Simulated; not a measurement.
BaTiO3:
```cif
data_BaO3Ti
_chemical_formula_sum 'Ba1 Ti1 O3'
_space_group_name_H-M_alt 'P 1'
_space_group_IT_number 1
_cell_length_a 3.94530
_cell_length_b 3.94530
_cell_length_c 3.94530
_cell_angle_alpha 89.932
_cell_angle_beta 89.932
_cell_angle_gamma 89.932
loop_
_space_group_symop_operation_xyz
  'x, y, z'
loop_
_atom_site_label
_atom_site_type_symbol
_atom_site_fract_x
_atom_site_fract_y
_atom_site_fract_z
_atom_site_occupancy
Ba1 Ba 0.99893 0.99893 0.99893 1
Ti1 Ti 0.50753 0.50753 0.50753 1
O1 O 0.48958 0.98546 0.48958 1
O2 O 0.48958 0.48958 0.98546 1
O3 O 0.98546 0.48958 0.48958 1
```

Relaxed with LDA.

**Question.** Decompose the optical modes at the zone centre into irreducible representations, and say which are infrared and Raman allowed.

**Answer.** Point group 3m: Γ_opt = 3A1 + A2 + 4E. Infrared: A1, E. Raman: A1, E.

**Question.** Assign frequencies (DFPT, LDA (plane waves, PAW); without the LO–TO term).

**Answer.** E 156, A1 177, E 183, A1 220, A2 281, E 294, E 484, A1 511 cm⁻¹.

Space group R3m. This is a known low-temperature phase of the composition, computed here at zero pressure and temperature. Symmetry was held in the LDA relaxation; its stability against distortions is not shown here. The run is not spin-polarised. Spin–orbit coupling is left out wherever it is not named.

Potentials: the earlier of the program's two PAW sets. The files were generated under PBE; for other functionals the program regenerates the frozen cores, and for LDA and PBEsol the local potential too.
